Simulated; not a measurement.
The following input was run with an electronic-structure code.

```yaml
crystal:
  lattice:
    - [4.0110470411, 0.0, 0.0]
    - [0.0, 4.0110470411, 0.0]
    - [0.0, 0.0, 4.0110470411]
  atoms:
    - { symbol: Mo, position: [0.0, 0.0, 0.0] }
    - { symbol: Cd, position: [0.0, 0.5, 0.5] }
    - { symbol: Cd, position: [0.5, 0.0, 0.5] }
    - { symbol: Cd, position: [0.5, 0.5, 0.0] }
basis:
  ecutwfc: 420
kpoints:
  mp_grid: { grid: [10, 10, 10] }
hamiltonian:
  xc: pbesol
scf:
  occupations: { method: gaussian, width: 0.1 }
output:
  forces: true
  stress: true
  eigenvalues: true
```

Run as
```bash
dft run input.yaml --threads 1 --pin off --max-ram 1331MiB --backend cpu --events-out ev --progress --plain --runs-dir out
```

Computed with DFT PBEsol, scalar-relativistic, plane waves, PAW.

Abridged output (final results; tables in files aren't shown):

```
SCF 1 converged in 7 iterations: F = -29448.017851 eV  dr2 = 8.57e-8
SCF converged after 7 iterations
Free energy (F): -29448.017851 eV
Harris-Foulkes:  -29448.017851 eV  (|F-HF|=4.69e-8)
Internal energy: -29448.011218 eV  (E = F + TS)
E sigma→0 (E₀):  -29448.014534 eV
Entropy (-TS):   -0.006633 eV (-1.658 meV/atom)
Fermi energy:    20.378433 eV
--- Per-component energies (eV) ---
  E_band       = -912.214284
  E_kinetic    = 1967.388711
  E_local      = -8315.523122  (includes V_loc(G=0)·N_el)
  E_nonlocal   = 249.819065
  E_hartree    = 3919.882800
  E_xc         = -716.850419
  E_vxc        = -902.483679  (∫ρ·V_xc dr)
  E_paw        = -15178.062598  (= ΣΔE_a)
  E_vpaw       = -1751.177354  (= ΣTr[D̂ρ^β])
  E_aug_tail   = 0.000040  (compensation charges beyond the density's cutoff)
  E_ewald      = -11375.900873
  E_core_change = 1.235178  (= ΣΔE_core)
  E_smearing   = -0.006633  (= −TS)
--- Forces (eV/Å), atoms counted from 1 ---
  atom   1  Mo     0.00000000     0.00000000     0.00000000
  atom   2  Cd     0.00000000     0.00000000     0.00000000
  atom   3  Cd     0.00000000     0.00000000     0.00000000
  atom   4  Cd     0.00000000     0.00000000     0.00000000
--- Stress (GPa, compression-positive) ---
       19.056987       0.000000       0.000000
        0.000000      19.056987       0.000000
        0.000000       0.000000      19.056987
  P = ⅓ Tr σ = 19.0570 GPa (190.570 kbar)
--- Band table (eV; the first three rows and the last of 56) ---
  k-point 0: bands = ["-82.6831", "-82.6696", "-82.6696", "-43.8305", "-43.8305", "-43.8305", "-43.7263", "-43.7263", "-43.7263", "-43.7171", "-43.7171", "-43.7171", "-40.3632", "-14.5184", "-14.5184", "-14.5184", "9.4214", "9.8521", "9.8521", "9.8521", "10.1660", "10.1660", "10.3505", "11.2847", "11.2847", "11.2847", "11.8338", "11.8338", "12.3566", "12.4860", "12.4860", "12.4860", "18.8286", "18.8286", "20.0313", "20.0313", "20.0313", "20.8559", "20.8559", "20.8559", "26.2956", "26.7911", "26.7911", "28.3314", "28.3314"]
  k-point 1: bands = ["-82.6828", "-82.6699", "-82.6696", "-43.8297", "-43.8297", "-43.8290", "-43.7266", "-43.7266", "-43.7263", "-43.7189", "-43.7177", "-43.7177", "-40.3630", "-14.5210", "-14.5186", "-14.5186", "9.4762", "9.8717", "9.8971", "9.8971", "10.1951", "10.2171", "10.4537", "11.2626", "11.2966", "11.2966", "11.7973", "11.8364", "12.3220", "12.3963", "12.3963", "12.4861", "18.2930", "18.8173", "19.7385", "19.7385", "20.1065", "20.8437", "21.2468", "21.2468", "26.3231", "26.4261", "27.2680", "28.4024", "28.4024"]
  k-point 2: bands = ["-82.6819", "-82.6707", "-82.6696", "-43.8273", "-43.8273", "-43.8246", "-43.7276", "-43.7276", "-43.7265", "-43.7239", "-43.7190", "-43.7190", "-40.3623", "-14.5278", "-14.5192", "-14.5192", "9.6264", "9.9266", "10.0304", "10.0304", "10.2708", "10.3619", "10.7550", "11.2015", "11.3251", "11.3251", "11.7086", "11.8415", "12.1545", "12.1545", "12.2225", "12.4863", "17.1225", "18.7859", "19.2921", "19.2921", "20.2095", "20.8120", "22.0013", "22.0013", "25.5231", "26.4321", "28.2588", "28.2588", "28.7268"]
  k-point 55: bands = ["-82.6741", "-82.6741", "-82.6741", "-43.8836", "-43.7733", "-43.7733", "-43.7694", "-43.7694", "-43.7694", "-43.6958", "-43.6958", "-43.6958", "-40.3613", "-14.5347", "-14.5347", "-14.5347", "9.9743", "9.9743", "9.9743", "10.0206", "10.7958", "10.7958", "10.7958", "11.2942", "11.2942", "11.2942", "11.5613", "11.5613", "12.3422", "12.3422", "12.3422", "16.9905", "17.5114", "17.5114", "17.5114", "18.4527", "18.4527", "18.4527", "20.9478", "20.9478", "24.4177", "24.4878", "24.4878", "24.4878", "33.3497"]
```

Self-consistency was reached.

The PBEsol single point behind this (4 atoms in its input) took 3.5 s of wall time on one thread (processor not recorded). The program was a development build.
